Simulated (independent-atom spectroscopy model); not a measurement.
## Ion backscattering of ZnCo₃

Material: ZnCo₃, density 8.735 g/cm³ (from a DFT-relaxed cell). Simulated ion backscattering from a thin film (Rutherford cross sections with L'Ecuyer screening, mean atomic weights, no energy loss or resonances); ideal resolution, and atoms about as light as the ion give no peak.

Input settings:

```yaml
task: "rbs"
elements: ["Zn", "Co"]
counts: [1, 3]
density: 8.735   # g/cm^3
ion: "He"
ion_energy: 2.0   # MeV
scattering_angle: 160   # deg
```

Conditions: 2 MeV ⁴He ions, scattering angle 160°.

```
energy (keV)  assignment  relative intensity  kinematic factor  cross section (b/sr)
        1536          Co               100.0            0.7681                 0.991
        1577          Zn                41.2            0.7884                  1.23
```

Question: How do the shares of the listed intensity compare with the atomic fractions?

Answer: Co: 70.8 % of the intensity, 75.0 % of the atoms; Zn: 29.2 % of the intensity, 25.0 % of the atoms. The Rutherford cross section grows roughly as Z².
